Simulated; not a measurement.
Given:

SnO2:
```
CELL_PARAMETERS angstrom
      3.55729     0.00000     0.00000
      0.00000     3.55729     0.00000
      0.00000     0.00000     5.40033
ATOMIC_POSITIONS crystal
  Sn 0.00000 0.00000 0.00000
  Sn 0.50000 0.50000 0.50000
  O  0.00000 0.50000 0.18210
  O  0.00000 0.50000 0.68210
  O  0.50000 0.00000 0.31790
  O  0.50000 0.00000 0.81790
```

This is the PBEsol-relaxed structure.

Q: All from PBEsol (plane waves, PAW), unless another level is named. Estimate the electron effective mass.

A: 0.14, 0.14, 0.17 mₑ (principal values).

Q: Next, the conduction-band minimum?

A: at Γ.

Q: Predict the valence-band maximum.

A: at M.

Space group P4_2/nmc. The cell is a constructed one: a structure type filled with these elements; neither database checked (COD, Materials Project) lists it. It is not the phase usual at ambient conditions (space group No. 136). Symmetry was held in the PBEsol relaxation. At this level the phase is dynamically unstable (imaginary phonons). Spin–orbit coupling is left out wherever it is not named.

Potentials: the earlier of the program's two PAW sets. The files were generated under PBE; for other functionals the program regenerates the frozen cores, and for LDA and PBEsol the local potential too.

Edges and masses are those of Kohn–Sham bands, whose gap is no quasiparticle gap.
